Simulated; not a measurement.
Li₃Sb in space group P6_3/mmc (No. 194; Li on 4f, Li on 2b, Sb on 2c) is relaxed with r²SCAN in a plane-wave PAW code. What lattice parameters of the conventional cell result?

a = 4.679 Å, c = 8.330 Å.

Give the free coordinates with the occupied sites.

In one choice of origin and axes:

```json
[
 {"atom": "Li", "site": "4f", "symmetry": "3m.", "x": "0.6667", "y": "0.3333", "z": "0.0877"},
 {"atom": "Li", "site": "2b", "symmetry": "-6m2", "x": "0.0000", "y": "0.0000", "z": "0.2500"},
 {"atom": "Sb", "site": "2c", "symmetry": "-6m2", "x": "0.3333", "y": "0.6667", "z": "0.2500"}
]
```

Is it a metal or does it have a gap at this level?

A gap of 0.86 eV, indirect.

The workflow started from a Materials Project entry (that database holds measured and hypothetical structures alike); the Crystallography Open Database files this formula in space group No. 194, but the cells were not matched. Whether it is the stable phase at ambient conditions was not checked. Symmetry was held in the r²SCAN relaxation; whether a distortion lowers the energy is not shown. Scalar-relativistic: spin–orbit coupling is off unless named, which matters more the heavier the elements.

Potentials: the later of the program's two PAW sets.
